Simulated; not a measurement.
**SbPd: computed property card**

SbPd (CsCl type, space group No. 221), a = 3.357 Å, b = 3.357 Å, c = 3.357 Å, α = 90.00°, β = 90.00°, γ = 90.00°.

Space group Pm-3m (No. 221), CsCl type; conventional cell a = b = c = 3.357 Å, α = β = γ = 90.00°.

Method: PBEsol in a plane-wave PAW code. The cell and atoms are relaxed at this level. Other levels are named where they apply.

### Cell and energy

- Volume per atom = 18.92 Å³
- Density = 10.01 g/cm³
- Formation energy from the elements (no fitted shifts) = -27 kJ/mol of atoms

### Electronic structure

* **Electronic character**: metallic (no gap)
* **Density of states at the Fermi level**: 0.44 states/eV per atom (mean over ±0.08 eV)
* **Gap with spin–orbit coupling**: none (metallic)

### Mechanics

- Bulk modulus (Birch–Murnaghan fit): 126 GPa
- Pressure derivative B′: 5.1
- Elastic constants (relaxed ions, GPa): C11 = 140, C12 = 120, C44 = 25.4
- Mechanical stability: stable (all eigenvalues of C positive)
- Hill bulk and shear moduli: 127 and 17.5 GPa
- Young's modulus: 50.1 GPa
- Poisson's ratio: 0.43
- Debye temperature from the elastic constants: 168 K

### Phonons

Highest zone-centre frequency: 75 cm⁻¹
Zone-centre stability: no imaginary mode at Γ

A made-up cell: these elements were put on the sites of a structure type; neither database checked (COD, Materials Project) lists it. COD files the formula under space group No. 194. Its standing as an ambient phase is unchecked. The cell was relaxed with PBEsol under the symmetry of its start. No spin polarisation was allowed. As this level gives no gap, shear constants depend on the k-mesh and smearing (Fermi–Dirac, 0.1 eV here). As this level gives no gap, phonon frequencies hold no LO–TO term and depend on the k-mesh and smearing (Fermi–Dirac, 0.1 eV here). The references are the lowest solids computed at this level, not always the standard phases. Scalar-relativistic: spin–orbit coupling is off unless named, which matters more the heavier the elements.

Potentials: the earlier of the program's two PAW sets. The files were generated under PBE; for other functionals the program regenerates the frozen cores, and for LDA and PBEsol the local potential too.
